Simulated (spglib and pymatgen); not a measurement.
Space group Pnma (No. 62); a = 6.7135 Å, b = 4.0526 Å, c = 7.9785 Å, α = β = γ = 90.00°

```
atom  site  symmetry       x       y       z
----  ----  --------  ------  ------  ------
Ba      4c       .m.  0.2492  0.7500  0.1168
F       4c       .m.  0.0304  0.2500  0.3296
F       4c       .m.  0.1423  0.2500  0.9307
```

With the formal charges Ba +2, F -1, give the electrostatic site potentials and the Ewald energy per formula unit.

Ewald energy -26.75 eV per BaF2 (-2581 kJ/mol). Potentials: Ba (4c) -17.54 V, F (4c at 0.030, 0.250, 0.330) 8.90 V, F (4c at 0.142, 0.250, 0.931) 9.53 V (zero of potential: the cell average). This is the point-charge term alone, without repulsion, polarisation or covalency.

The structure is the DFT-relaxed one (GGA, GGA+U or r2SCAN) of Materials Project entry mp-555585. (spglib and pymatgen; tolerance 0.01 Å.)
